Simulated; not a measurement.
LiF as a free-standing sheet: computed properties

LiF:
```xyz
2
Lattice="3.0864 0.0000 0.0000 -1.5432 2.6729 0.0000 0.0000 0.0000 26.0000" Properties=species:S:1:pos:R:3 pbc="T T F"
Li     0.0000     1.7820    13.0000
F      1.5432     0.8910    13.0000
```
Free-standing layer in the xy plane with vacuum along z and no interaction between images.

Method: DFT-r²SCAN+D4 with PAW potentials. Lattice and atoms are relaxed at this level; other levels are named.

### Structure

```yaml
In-plane lattice: a = 3.086 Å
distance_between_the_outermost_nuclei: 0.00 Å
```

### Electronic structure

```yaml
band_gap: 7.71 eV (indirect)
valence_band_maximum: at K
conduction_band_minimum: at Γ
Ionisation potential (Kohn–Sham): 8.36 eV
Electron affinity (Kohn–Sham): 0.65 eV
Electron effective mass, in the valley at Γ: 0.94 mₑ
Hole effective mass, in the valley at K: 7.9 mₑ
HSE06 gap on the r²SCAN+D4 cell: 8.65 eV
HSE06 ionisation potential: 9.46 eV
```

Space group P-6m2 (flat honeycomb). The layer was typed in or built on a layer type; whether it exists free-standing was not checked. It is flat by the symmetry kept. The r²SCAN+D4 relaxation kept the symmetry of its start; whether a distortion lowers the energy is not shown.

Potentials: the later of the program's two PAW sets.
